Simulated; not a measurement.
# TiCl2: Heisenberg model from the force theorem

Level of theory: DFT PBE+U, scalar-relativistic, plane waves, PAW.

```yaml
crystal:
  lattice:
    - [6.08570, 0.00000, 0.00000]
    - [0.00000, 6.08570, 0.00000]
    - [0.00000, 0.00000, 4.01777]
  atoms:
    - { symbol: Ti, position: [0.00000, 0.00000, 0.00000] }
    - { symbol: Ti, position: [0.50000, 0.50000, 0.50000] }
    - { symbol: Cl, position: [0.30413, 0.30413, 0.00000] }
    - { symbol: Cl, position: [0.69587, 0.69587, 0.00000] }
    - { symbol: Cl, position: [0.80413, 0.19587, 0.50000] }
    - { symbol: Cl, position: [0.19587, 0.80413, 0.50000] }
```

```json
{
 "plane-wave cutoff": "420 eV",
 "Γ-centred k-mesh": "4×4×6",
 "occupation rule": "Fermi–Dirac smearing, 0.05 eV",
 "U_eff on Löwdin-orthogonalised atomic d orbitals": "Ti 4 eV",
 "list of starting moments (μB, in atom order)": "1 1 0 0 0 0",
 "check for lower electronic states after the SCF": "on"
}
```

Converged site moments (μB): Ti +1.62 (×2). Site moments are spin moments in atom-centred spheres that scale with the neighbour distance. Atoms are counted from 1 in the order above. Couplings come from the magnetic force theorem on a 4×4×6 mesh, for E = −Σ J e·e over ordered pairs of unit vectors, so positive J favours parallel moments.

| atom | partner | distance (Å) | J (meV) | count |
| --- | --- | --- | --- | --- |
| Ti1 | Ti1 | 4.02 | -0.83 | 2 |
| Ti2 | Ti2 | 4.02 | -0.83 | 2 |
| Ti1 | Ti2 | 4.75 | 0.79 | 8 |
| Ti1 | Ti1 | 6.09 | -0.01 | 4 |
| Ti2 | Ti2 | 6.09 | -0.01 | 4 |
| Ti1 | Ti1 | 7.29 | 0.00 | 8 |
| Ti2 | Ti2 | 7.29 | 0.00 | 8 |
| Ti1 | Ti2 | 7.41 | 0.00 | 8 |

Task: What ordering temperature follows from the couplings (all within the mesh's reach), and for which order?

Result: With all couplings within the mesh's reach, farther shells too, the ordering temperature for classical moments is 35 K in mean field, which tends to overestimate it. It belongs to the order with wave vector (0.00, 0.00, 0.17) in units of the cell's reciprocal vectors, which these couplings favour, so the state that was run needn't be the lowest (a margin of a few per cent between wave vectors isn't resolved by couplings this rough).

Cost: 1 run of about 9.8 core-minutes, on Intel Xeon Processor @ 2.50GHz (Skylake/Cascade Lake) (shared hosts).